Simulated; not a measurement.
La4LuNi4Sn7: frames of a relaxation, Lu_Sn, charge +0, atoms relaxed at the host's cell

All numbers are calculated (PBEsol, no spin polarisation, no spin-orbit coupling; PAW set soft_2, 420 eV, k-mesh 4×4×3 shifted by half a step), not measured.

Positions in Å and forces in eV/Å; free energies count from the last frame.

```
16
Lattice="4.471 0.000 -4.525 4.471 0.000 4.525 -2.236 -9.036 0.000" Properties=species:S:1:pos:R:3:forces:R:3 pbc="T T T" step=1 dE=0.255eV
La    2.236   -7.050    3.394    0.237    0.005    0.000
La    2.236   -7.050   -1.131   -0.203    0.119    0.000
La    4.471   -1.986   -3.394   -0.008   -0.043    0.010
La    4.471   -1.986    1.131   -0.008   -0.043   -0.010
Ni    6.707   -3.301   -1.131    0.052   -0.091    0.000
Ni    2.236   -3.301   -1.131   -0.027   -0.173    0.000
Ni    0.000   -5.735    1.131   -0.014    0.147   -0.058
Ni    4.471   -5.735    1.131   -0.014    0.147    0.058
Lu    6.707   -0.845   -1.131    0.013   -0.396    0.000
Sn    2.236   -0.845   -1.131   -0.025    0.191    0.000
Sn    0.000   -8.191    1.131   -0.003   -0.040   -0.112
Sn    4.471   -8.191    1.131   -0.003   -0.040    0.112
Sn    4.471   -4.530   -1.131   -0.061    0.156    0.000
Sn    0.000   -4.530   -1.131    0.063    0.120    0.000
Sn    2.236   -4.506    1.131    0.000   -0.029   -0.066
Sn    6.707   -4.506    1.131    0.000   -0.029    0.066
```

```
16
Lattice="4.471 0.000 -4.525 4.471 0.000 4.525 -2.236 -9.036 0.000" Properties=species:S:1:pos:R:3:forces:R:3 pbc="T T T" step=5 dE=0.195eV
La    2.262   -7.018    3.394    0.186    0.033    0.000
La    2.215   -7.079   -1.131   -0.192    0.151    0.000
La    4.471   -1.974   -3.273    0.076   -0.076    0.106
La    4.471   -1.974    1.010    0.076   -0.076   -0.106
Ni    6.676   -3.395   -1.131   -0.168    0.208    0.000
Ni    2.247   -3.275   -1.131    0.095    0.154    0.000
Ni   -0.021   -5.716    1.074    0.021   -0.049    0.160
Ni    4.450   -5.716    1.189    0.021   -0.049   -0.160
Lu    6.958   -0.951   -1.131    0.095    0.014    0.000
Sn    2.085   -0.776   -1.131   -0.075   -0.253    0.000
Sn    0.003   -8.194    1.174   -0.026    0.009    0.028
Sn    4.475   -8.194    1.088   -0.026    0.009   -0.028
Sn    4.441   -4.561   -1.131   -0.086   -0.095    0.000
Sn    0.010   -4.436   -1.131    0.002   -0.021    0.000
Sn    2.221   -4.513    1.110    0.000    0.021   -0.045
Sn    6.692   -4.513    1.153    0.000    0.021    0.045
```

```
16
Lattice="4.471 0.000 -4.525 4.471 0.000 4.525 -2.236 -9.036 0.000" Properties=species:S:1:pos:R:3:forces:R:3 pbc="T T T" step=13 dE=0.000eV
La    2.331   -6.958    3.394    0.000   -0.001    0.000
La    2.051   -7.035   -1.131    0.001    0.001    0.000
La    4.552   -1.992   -3.061   -0.001    0.000    0.001
La    4.552   -1.992    0.799   -0.001    0.000   -0.001
Ni    6.493   -3.308   -1.131   -0.003   -0.003    0.000
Ni    2.243   -3.249   -1.131   -0.001    0.000    0.000
Ni   -0.013   -5.746    1.044    0.000    0.001    0.000
Ni    4.459   -5.746    1.219    0.000    0.001    0.000
Lu    7.482   -1.011   -1.131    0.002    0.000    0.000
Sn    1.950   -0.771   -1.131    0.001    0.000    0.000
Sn   -0.062   -8.237    1.275   -0.001   -0.001    0.000
Sn    4.410   -8.237    0.987   -0.001   -0.001    0.000
Sn    4.366   -4.696   -1.131    0.002    0.000    0.000
Sn   -0.074   -4.312   -1.131    0.002    0.002    0.000
Sn    2.222   -4.499    1.110    0.000    0.001    0.000
Sn    6.694   -4.499    1.153    0.000    0.001    0.000
```

Caveats: a metal with Cr, Mn, Fe, Co or Ni was run without spin, and may be magnetic.

Wall times: PBEsol single point (16 atoms), 9.4 s; PBEsol cell relaxation (8 atoms), 87 s; PBEsol relaxation (16 atoms), 5.1 min. They ran on 8 threads of Arm Neoverse V2. Launch command: `dft run input.yaml --threads 8 --pin off --max-ram 14336MiB --backend cpu --events-out ev --progress --plain --runs-dir out`. This isn't a like-for-like benchmark. The machines were shared with other jobs. The program was a development build.
